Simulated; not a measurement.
PbI2 (CdI2 type)

```xyz
3
Lattice="4.5593 0.0000 0.0000 -2.2796 3.9485 0.0000 0.0000 0.0000 6.9727" Properties=species:S:1:pos:R:3 pbc="T T T"
Pb     0.0000     0.0000     0.0000
I      0.0000     2.6323     1.8890
I      2.2796     1.3162     5.0836
```

In each cell atom 3 (I, nearest neighbour Pb at 3.240 Å; its periodic images, 4.6 Å or more away, move with it) moves by s·(1.000, 0.000, 0.000) (along Cartesian x), the rest being held.

Method: PBE-D3(BJ) (plane waves to 420 eV, PAW, scalar-relativistic). k mesh 7×7×4 (Γ-centred), Fermi-Dirac smearing 0.05 eV. E stands for the smeared free energy. PbI2 was relaxed with its symmetry unable to fall. Spin-orbit coupling is left out, though I and Pb are heavy. The PAW data are the program's earlier set. The zero of ΔE is the undisplaced structure.

```csv
s (Å),ΔE (meV/cell)
-0.970,874
-0.776,550
-0.582,304
-0.388,133
-0.194,33
0.000,0
0.194,33
0.388,133
0.582,304
0.776,550
0.970,874
```

### Question
What force constant k = d²E/ds² at s = 0 does the table give?

### Answer
1.7 eV/Å². It is the second difference of the nearest points, corrected with the next pair.

### Question
With k = 1.75 eV/Å² from the forces, is the well harmonic out to s = 0.970 Å?

### Answer
½ks² = 823 meV/cell against the computed 874 meV/cell, so the well is stiffer than harmonic there.

(For displaced atoms, the force is minus the slope of the energy, and its curvature is a force constant, which sets phonon frequencies.)
